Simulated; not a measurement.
**AcS in the NiAs-type structure**

The computed numbers are results of PBEsol, scalar-relativistic (no spin polarisation) in a plane-wave PAW code at 600 eV, Γ-centred 10×10×4 mesh, 0.05 eV Gaussian smearing; PAW files: the program's generated set soft_2.

```
Ac S
1.0
     4.09573    0.00000    0.00000
    -2.04786    3.54700    0.00000
     0.00000    0.00000    7.67508
Ac S
2 2
Direct
  0.00000 0.00000 0.00000
  0.00000 0.00000 0.50000
  0.33333 0.66667 0.25000
  0.66667 0.33333 0.75000
```

This is a trial structure made by placing the elements on a prototype's sites, so it needn't be the stable form.

The cell above was scaled in volume, and shape and atoms were relaxed at each volume within its symmetry. Energies are counted from the cell above.

Cell and atoms are those of this level's equilibrium.

| V (Å³/atom) | ΔE (meV/atom) | P from the stress (GPa) |
| --- | --- | --- |
| 26.760 | 10.47 | 3.13 |
| 27.318 | 2.47 | 1.45 |
| 27.875 | 0.00 | -0.04 |
| 28.433 | 2.59 | -1.40 |
| 28.990 | 9.70 | -2.67 |

Question: Do the energies and the pressures agree? Compare −ΔE/ΔV between neighbouring points (1 meV/Å³ = 0.1602 GPa) with the mean of their pressures.

Answer: 
```csv
interval (Å³/atom),−ΔE/ΔV (GPa),mean P (GPa)
26.76 to 27.32,2.3,2.3
27.32 to 27.88,0.7,0.7
27.88 to 28.43,-0.7,-0.7
28.43 to 28.99,-2.0,-2.0
```
They differ by 0.02 GPa at most.

Question: What do the two routes give for V0, B0 and B0′?

Answer: A third-order Birch–Murnaghan fit of the energies: V0 = 27.86 Å³/atom, B0 = 72 GPa, B0′ = 4.0. A polynomial of P in ln V, with B = −dP/d ln V at P = 0: V0 = 27.86 Å³/atom, B0 = 71 GPa, B0′ = 3.7.

B0·V0 = 72.3 GPa × 27.86 Å³ = 12.58 eV/atom sets the scale: near the minimum ΔE ≈ ½ B0 V0 x², with x = V/V0 − 1, and a pressure of 0.7 GPa squeezes the volume by about 1 %. At the ends of the curve: x = −3.9 % predicts 9.8 meV/atom and the run gives 10.5; x = +4.1 % predicts 10.4 meV/atom and the run gives 9.7. The curve is steeper than the parabola on the compressed side and flatter on the expanded side: the bulk modulus rises with pressure.

Scalar-relativistic only: spin–orbit splittings of the heavy atoms' levels are missing. The run is a metal.

Wall times with 4 atoms in the input, where recorded: PBEsol fixed-volume relaxation (4 runs), 22 to 30 s each; PBEsol single point, 45 s. They ran on 4 threads of Arm Neoverse N1. Launch command: `dft run input.yaml --threads 4 --pin off --max-ram 4096MiB --backend cpu --events-out ev --progress --plain --runs-dir out`. Each time covers all that its run computed. The hosts were shared with other jobs. The program was a development build.
